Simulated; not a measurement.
A generated cell, not matched to a known phase here, of LuN: F-43m (No. 216), cF8, zinc blende type; a = 5.072 Å, b = 5.072 Å, c = 5.072 Å, α = 90.00°, β = 90.00°, γ = 90.00°; N 4c (0.250, 0.250, 0.250); Lu 4a (0.000, 0.000, 0.000). All values below come from PBEsol (plane waves to 420 eV, PAW, scalar-relativistic). Element references, the lowest calculated here: Lu (P6₃/mmc, non-magnetic), N (Pa-3); gases are represented by their molecular solids.

Total energies (eV/atom, σ → 0; comparable only within this code, potentials and settings):

| phase | E (eV/atom) |
|---|---|
| LuN (F-43m) | -7496.594 |
| Lu (P6₃/mmc) | -14611.484 |
| N (Pa-3) | -378.482 |

Task: What is the formation energy of this F-43m form of LuN from the elements?

Result: E_f = -7496.594 − [1 × (-14611.484) + 1 × (-378.482)] / 2 = -1.61 eV/atom (-3.2 eV per formula unit).

A lower structure of this composition may exist. Known forms of LuN include space group No. 225.

Static energies, no anion corrections, no zero-point energy. Values are rounded to 0.01 eV/atom. Not shown to be the ambient phase of their composition (a lower form may be missing, and a cell relaxed within its start's symmetry can be a saddle point): LuN (F-43m). The compounds carry no spin polarisation.
